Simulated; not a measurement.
Sn:
```
CELL_PARAMETERS angstrom
      3.11645     0.00000     0.00000
     -1.55822     2.69892     0.00000
      0.00000     0.00000    26.00000
ATOMIC_POSITIONS crystal
  Sn 0.00000 0.00000 0.50000
```
Free-standing layer in the xy plane with vacuum along z and no interaction between images.

Relaxed with r²SCAN+D4. Special points in fractions of this cell's reciprocal vectors: Γ (0.000, 0.000, 0.000); M (0.500, 0.000, 0.000); K (0.333, 0.333, 0.000).

List the band energies nearest the Fermi level at these points for r²SCAN+D4 in a plane-wave PAW code.

In eV from the Fermi level; about four levels below and three above (degenerate sets whole), none deeper than 8.9 eV; … stands for higher levels left out; points with the same levels are listed once.

```json
[
 {"k": "Γ", "below": "-2.50", "above": "3.34 …"},
 {"k": "M", "below": "-5.25 -4.01", "above": "1.85 …"},
 {"k": "K", "below": "-4.02 -1.82 -1.82", "above": "…"}
]
```

Space group P6/mmm (flat triangular-type). The layer was typed in or built on a layer type; whether it exists free-standing was not checked. It is flat by the symmetry kept. The cell was relaxed with r²SCAN+D4 under the symmetry of its start; its stability against distortions is not shown here. The pairwise dispersion correction was not fitted to metals. Scalar-relativistic: spin–orbit coupling is off unless named, which matters more the heavier the elements.

Potentials: the later of the program's two PAW sets.
